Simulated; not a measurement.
Name crystals whose computed values (the unnamed program at the HSE06 level (PAW)) fall in these windows: gap (eV) 1.2 to 1.7; B₀ by P(V) fit (GPa) 64 to 88.



| crystal | gap (eV) | B₀ by P(V) fit (GPa) |
|---|---|---|
| InGaP2, R3m (In on 3a, Ga on 3a, P on 3a, P on 3a) | 1.48 | 76.1 |
| InP, zinc blende | 1.38 | 69.4 |
| CdS, nearly rock salt | 1.23 | 80.8 |
| GaAs, wurtzite | 1.29 | 71.9 |
| GaP, R-3m (Ga on 6c, P on 6c) | 1.44 | 79.6 |
Others may fit too.

Built on a structure type that need not be the filed one of that space group: GaAs, wurtzite. Not the usual ambient phase: CdS, nearly rock salt; GaAs, wurtzite; GaP, R-3m (Ga on 6c, P on 6c). Standing as an ambient phase not checked: InGaP2, R3m (In on 3a, Ga on 3a, P on 3a, P on 3a). Perhaps ordered models of mixed-site phases: InGaP2, R3m (In on 3a, Ga on 3a, P on 3a, P on 3a). All cells were relaxed under the symmetry of their starts (and spin orders); stability against distortions was not tested throughout. Scalar-relativistic: spin–orbit coupling is off unless named, which matters more the heavier the elements.

Potentials: the later of the program's two PAW sets.
